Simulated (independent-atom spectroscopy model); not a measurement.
Peak areas are calculated for a homogeneous solid (computed cross sections, dipole angular factors, TPP-2M paths, tabulated binding energies of the elements, no chemical shifts). The TPP-2M gap parameter is set to 0, which shortens the paths if the solid is an insulator. At this photon energy non-dipole terms are ignored and TPP-2M is extrapolated. Listed are full shells bound by more than 14 eV, with kinetic energy above 150 eV and area above 1 % of the strongest (a doublet is listed only if both partners pass the cuts on binding and kinetic energy, and then whole if its stronger partner passes 1 %); Auger lines and the 2s levels of N, O and F are left out, and shallow levels are bands in real solids. Conditions: photon energy 5414.7 eV, 45° between source and analyser; density 3.652 g/cm³.

Question: Every element of the compound shows at least one peak. Which elements are present, and in what ratio?

```
binding energy (eV)  relative intensity
               18.0                 1.2
               30.8                 2.1
               32.6                 1.2
               56.4                 1.8
              200.0                 3.6
              202.0                 1.9
              202.3                 3.5
              205.0                 2.5
              270.0                11.3
              360.6                14.5
              376.1                 8.0
              466.6                10.1
             2371.0                68.6
             2465.0                37.1
             2698.0                33.3
             2822.0               100.0
```

In this model the signal per atom, relative to the largest, is 0.547 for the peak at 2822.0, 1.00 for the peak at 2371.0.

Answer: Nb₃Cl₈. Assignments: 18.0 Cl 3s, 30.8 Nb 4p3/2, 32.6 Nb 4p1/2, 56.4 Nb 4s, 200.0 Cl 2p3/2, 202.0 Cl 2p1/2, 202.3 Nb 3d5/2, 205.0 Nb 3d3/2, 270.0 Cl 2s, 360.6 Nb 3p3/2, 376.1 Nb 3p1/2, 466.6 Nb 3s, 2371.0 Nb 2p3/2, 2465.0 Nb 2p1/2, 2698.0 Nb 2s, 2822.0 Cl 1s. Intensity over signal per atom gives Cl 100.0/0.547 ≈ 180, Nb 68.6/1.00 ≈ 69, in the ratio 8 : 3.
